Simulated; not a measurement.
Molecular dynamics on a 2×2×1 supercell (16 atoms) of TlAlS2 (ordering on rocksalt), relaxed with r2SCAN. Forces come from PBE: constant energy and volume (NVE), velocities drawn at 2200 K, steps of 1.5 fs. Computed, non-magnetic; the trajectory is short and the cell small, so nothing here is a converged average. The structure comes from a prototype and may be hypothetical.

```yaml
crystal:
  lattice:
    - [8.0091876013, 0.0, 0.0]
    - [0.0, 8.0091876013, 0.0]
    - [0.0, 0.0, 5.3291993313]
  atoms:
    - { symbol: Tl, position: [0.0, 0.0, 0.0] }
    - { symbol: S, position: [0.0, 0.0, 0.5] }
    - { symbol: Al, position: [0.25, 0.25, 0.5] }
    - { symbol: S, position: [0.25, 0.25, 0.0] }
    - { symbol: Tl, position: [0.0, 0.5, 0.0] }
    - { symbol: S, position: [0.0, 0.5, 0.5] }
    - { symbol: Al, position: [0.25, 0.75, 0.5] }
    - { symbol: S, position: [0.25, 0.75, 0.0] }
    - { symbol: Tl, position: [0.5, 0.0, 0.0] }
    - { symbol: S, position: [0.5, 0.0, 0.5] }
    - { symbol: Al, position: [0.75, 0.25, 0.5] }
    - { symbol: S, position: [0.75, 0.25, 0.0] }
    - { symbol: Tl, position: [0.5, 0.5, 0.0] }
    - { symbol: S, position: [0.5, 0.5, 0.5] }
    - { symbol: Al, position: [0.75, 0.75, 0.5] }
    - { symbol: S, position: [0.75, 0.75, 0.0] }
kpoints:
  mp_grid: { grid: [2, 2, 2] }
hamiltonian:
  xc: pbe
scf:
  occupations: { method: fermi_dirac, width: 0.19 }
md:
  ensemble: nve
  temperature: 2200
  timestep: 1.5
  n_steps: 20
  initial_velocities: maxwell_boltzmann
  seed: 9061
```

Command: `dft run input.yaml --threads 4 --pin off --max-ram 3686MiB --backend cpu --events-out ev --progress --plain --runs-dir out`.

Problem. It ran on 4 threads of Arm Neoverse N1, with other jobs on the host. About how long did it take, and what peak of host memory did it reach?

Solution. About 84 s, with a peak of 1 GiB.

```csv
step,t (fs),T (K),free energy F from step 0 (meV/atom),kinetic energy (meV/atom),largest force (eV/Å)
0,0,2200,0.0,266.6,0.00
1,1.5,2196,0.5,266.1,0.18
2,3,2185,1.8,264.8,0.36
3,4.5,2166,4.1,262.5,0.54
4,6,2140,7.2,259.4,0.72
5,7.5,2108,11.2,255.5,0.90
6,9,2069,15.8,250.8,1.08
7,10.5,2025,21.2,245.4,1.25
8,12,1976,27.1,239.5,1.42
9,13.5,1923,33.6,233.1,1.58
10,15,1867,40.4,226.3,1.74
11,16.5,1808,47.5,219.2,1.88
12,18,1748,54.8,211.9,2.02
13,19.5,1687,62.2,204.5,2.13
14,21,1626,69.6,197.0,2.23
15,22.5,1565,77.0,189.7,2.31
16,24,1506,84.2,182.5,2.36
17,25.5,1448,91.2,175.5,2.40
18,27,1392,97.9,168.7,2.47
19,28.5,1340,104.3,162.3,2.54
20,30,1291,110.3,156.4,2.59
```

The temperature goes from 2200 K to 1291 K in 30 fs. The atoms start on their lattice sites with kinetic energy alone, so much of it first passes into potential energy. The conserved energy stays within 0.06 meV an atom. By the last step the atoms have moved 0.30 Å in the root mean square, the drift of the whole cell taken out, 0.53 Å at most.

Positions (Å) and forces (eV/Å) at step 20:
```
Tl  -0.033   0.000   0.052     0.210   0.309   1.531
S   -0.295   0.047   2.916    -0.403   0.049  -2.152
Al   2.248   1.733   2.553    -0.365   0.415   0.220
S    1.983   1.918   0.245    -0.218   0.397  -0.212
Tl  -0.007   4.118  -0.037    -0.618  -0.934   0.432
S   -0.470   3.826   2.663    -0.065   0.361  -0.501
Al   1.993   5.937   2.951     0.012  -0.017  -0.655
S    1.773   5.927  -0.115     1.116   0.570   0.236
Tl   4.152  -0.040   0.028    -1.907   0.784   1.569
S    4.208   0.414   2.906    -0.537  -0.382  -2.344
Al   5.822   1.970   2.773     1.282   0.994  -0.605
S    5.954   2.102  -0.372     0.353  -0.425   1.893
Tl   4.085   3.896  -0.088    -0.606   0.355  -0.869
S    4.064   4.002   2.429    -0.280  -0.074   1.436
Al   5.737   6.159   2.712     0.638  -0.466  -0.002
S    5.802   6.197  -0.006     1.389  -1.936   0.024
```
